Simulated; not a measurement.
Consider the following.

ZrO2:
```yaml
crystal:
  lattice:
    - [3.58447, 0.00000, 0.00000]
    - [0.00000, 3.58447, 0.00000]
    - [0.00000, 0.00000, 5.17879]
  atoms:
    - { symbol: Zr, position: [0.00000, 0.00000, 0.00000] }
    - { symbol: Zr, position: [0.50000, 0.50000, 0.50000] }
    - { symbol: O, position: [0.00000, 0.50000, 0.29885] }
    - { symbol: O, position: [0.00000, 0.50000, 0.79885] }
    - { symbol: O, position: [0.50000, 0.00000, 0.20115] }
    - { symbol: O, position: [0.50000, 0.00000, 0.70115] }
```

This is the PBEsol-relaxed structure.

**Question.** All from PBEsol in a plane-wave PAW code, unless another level is named. Give the formation energy from the elements (no fitted shifts).

**Answer.** -3.45 eV/atom.

**Question.** Predict the HSE06 gap on the PBEsol cell.

**Answer.** 5.73 eV.

**Question.** Predict the smallest direct gap on the standard path.

**Answer.** 4.12 eV.

**Question.** Give the valence-band maximum.

**Answer.** on the M–Γ line, 57 % of the way from M.

**Question.** Predict the weight of the valence-edge state by species (Voronoi cells).

**Answer.** O 95 %, Zr 5 %.

Space group P4_2/nmc. This is a known high-temperature phase of the composition, computed here at zero pressure and temperature. Symmetry was held in the PBEsol relaxation; its stability against distortions is not shown here. The run is not spin-polarised. The references are the lowest solids computed at this level, not always the standard phases (solids in place of the gases). Spin–orbit coupling is left out wherever it is not named.

Potentials: the earlier of the program's two PAW sets. The files were generated under PBE; for other functionals the program regenerates the frozen cores, and for LDA and PBEsol the local potential too.
